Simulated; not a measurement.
hypothetical Au (diamond)

```xyz
4
Lattice="0.0000 6.1617 6.1617 3.0809 3.0809 6.1617 3.0809 3.0809 0.0000" Properties=species:S:1:pos:R:3 pbc="T T T"
Au     4.6213     4.6213     4.6213
Au     4.6213     7.7021     7.7021
Au     3.0809     9.2426     9.2426
Au     3.0809     6.1617     6.1617
```

The atoms move by Q₁u₁ + Q₂u₂, where u₁ and u₂ are phonon patterns at X = (0.5, 0.5, 0.0) with harmonic wavenumbers 31i cm⁻¹ and 31i cm⁻¹; the cell is fixed. The undisplaced cell, held in its symmetry, isn't the lowest point of the map. (q is in reciprocal vectors of the primitive cell; the cell shown is doubled to hold the pattern.)

```tsv
atom	u₁	u₂
Au1	(-0.995, -0.096, 0.000)	(-0.096, 0.995, 0.000)
Au2	(0.995, 0.096, 0.000)	(0.096, -0.995, 0.000)
Au3	(-0.096, -0.995, 0.000)	(0.995, -0.096, 0.000)
Au4	(0.096, 0.995, 0.000)	(-0.995, 0.096, 0.000)
```

Level of theory: PBE (plane waves to 420 eV, PAW, scalar-relativistic). k mesh 11×11×11 (Γ-centred), Fermi-Dirac smearing 0.05 eV. Compression counts positive. With partly filled bands, energies and forces of such displacements shift with the k mesh and the smearing. Au was placed on the diamond prototype; in this space group it isn't among the measured cells at hand, so it is a hypothetical phase, unless it forms under other conditions; the measured ambient cells at hand have space group No. 225. Au was relaxed with its symmetry unable to fall. Spin-orbit coupling is left out, though Au is heavy.

Task: Give the computed P (GPa) at all points of the grid Q₁ = -0.594, -0.396, -0.198, 0.000, 0.198, 0.396, 0.594 by Q₂ = -0.594, -0.396, -0.198, 0.000, 0.198, 0.396, 0.594.

Result: P (GPa), with Q₁ across and Q₂ down:

```tsv
Q₂ \ Q₁	-0.594	-0.396	-0.198	0.000	0.198	0.396	0.594
-0.594	-7.0	-6.2	-6.2	-6.5	-6.8	-6.9	-7.0
-0.396	-6.9	-4.8	-3.6	-3.3	-3.8	-4.8	-6.2
-0.198	-6.8	-3.8	-1.7	-0.9	-1.7	-3.6	-6.2
0.000	-6.5	-3.3	-0.9	0.0	-0.9	-3.3	-6.5
0.198	-6.2	-3.6	-1.7	-0.9	-1.7	-3.8	-6.8
0.396	-6.2	-4.8	-3.8	-3.3	-3.6	-4.8	-6.9
0.594	-7.0	-6.9	-6.8	-6.5	-6.2	-6.2	-7.0
```

(A displaced cell: forces are minus the slopes of the energy, force constants its curvatures, and phonons follow from these.)
